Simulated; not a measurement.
CoMo:
```yaml
crystal:
  lattice:
    - [0.00000, 2.41026, 2.41026]
    - [2.41026, 0.00000, 2.41026]
    - [2.41026, 2.41026, 0.00000]
  atoms:
    - { symbol: Co, position: [0.00000, 0.00000, 0.00000] }
    - { symbol: Mo, position: [0.50000, 0.50000, 0.50000] }
```
The run is spin-polarised; directions of the spins, atom by atom: 0 0.

This is the r²SCAN-relaxed structure.

Task: All from r²SCAN in a plane-wave PAW code, unless another level is named. Give the density of states at the Fermi level.

Result: 1.2 states/eV per atom (mean over ±0.08 eV).

Task: Give the formation energy from the elements (no fitted shifts).

Result: 952 meV/atom.

Space group Fm-3m (rock salt). The start of the workflow was typed in or built on a structure type; neither database checked (COD, Materials Project) lists it. Its standing as an ambient phase is unchecked. Symmetry was held in the r²SCAN relaxation; its stability against distortions is not shown here. Magnetic state: ferromagnetic, the only order run, not a proven ground state. Its formation energy is positive at this level, so the cell may be metastable or incomplete. Other orbital occupations within this spin state were not tried. The references are the lowest solids computed at this level, not always the standard phases. Spin–orbit coupling is left out wherever it is not named.

Potentials: the later of the program's two PAW sets.
